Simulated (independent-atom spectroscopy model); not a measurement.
X-ray reflectivity of Sn / Sc / Ag / La / InP

Calculated: specular X-ray reflectivity by Parratt recursion with Névot-Croce roughness and Henke factors; no beam divergence or background; θ is the grazing angle of incidence, not 2θ. Photon energy 8047.8 eV; layers from the top.

```
layer  density (g/cm³)  thickness (nm)  roughness of its top (nm)
   Sn             6.85            2.66                       0.11
   Sc              2.8            29.9                       0.71
   Ag             9.75            8.35                       0.45
   La             6.14            35.5                       0.17
  InP             4.81       substrate                       0.32
```

```csv
θ (°),log₁₀ R
0.06,-0.02
0.07,-0.02
0.08,-0.03
0.09,-0.03
0.1,-0.03
0.11,-0.04
0.12,-0.04
0.13,-0.05
0.14,-0.05
0.15,-0.06
0.16,-0.06
0.17,-0.07
0.18,-0.08
0.19,-0.09
0.2,-0.10
0.21,-0.12
0.22,-0.14
0.23,-0.18
0.24,-0.25
0.25,-0.44
0.26,-1.10
0.27,-0.65
0.28,-0.33
0.29,-0.29
0.3,-0.34
0.31,-0.48
0.32,-0.83
0.33,-1.33
0.34,-0.77
0.35,-0.47
0.36,-0.36
0.37,-0.35
0.38,-0.39
0.39,-0.49
0.4,-0.68
0.41,-0.98
0.42,-1.25
0.43,-1.04
0.44,-0.78
0.45,-0.65
0.46,-0.61
0.47,-0.63
0.48,-0.70
0.49,-0.84
0.5,-1.09
0.51,-1.52
0.52,-2.19
0.53,-2.00
0.54,-1.54
0.55,-1.30
0.56,-1.19
0.57,-1.15
0.58,-1.19
0.59,-1.30
0.6,-1.49
0.61,-1.75
0.62,-2.02
0.63,-2.24
0.64,-2.34
0.65,-2.32
```

The reflectivity stays below one half from 0.3° on. Away from its ends the grid shows 4 minima deeper than 0.02 in log₁₀ R, and log₁₀ R is -2.3 at 0.65°.
